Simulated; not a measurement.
With plane-wave PAW PBEsol, BeGe2O in the trigonal phase (R3m; Be on 3a, O on 3a, Ge on 3a, Ge on 3a) relaxes to a = 3.598 Å, c = 16.925 Å. Of the two Ge sites, the one bonded to Be has 4 nearest neighbours from 2.37 Å (tetrahedral). Its formation energy from the elements is -0.24 eV/atom, with no fitted shifts.

Electronic character: metallic (no gap). Gap from PBEsol with spin–orbit coupling: none (metallic).

An equation-of-state fit gives a bulk modulus of 64.2 GPa.

The start of the workflow was typed in or built on a structure type; neither database checked (COD, Materials Project) lists it. Whether it is the stable phase at ambient conditions was not checked. Symmetry was held in the PBEsol relaxation; its stability against distortions is not shown here. The volume moved by 26 % from the start of the relaxation. The references are the lowest solids computed at this level, not always the standard phases (solids in place of the gases). Scalar-relativistic: spin–orbit coupling is off unless named, which matters more the heavier the elements.

Potentials: the earlier of the program's two PAW sets. The files were generated under PBE; for other functionals the program regenerates the frozen cores, and for LDA and PBEsol the local potential too.
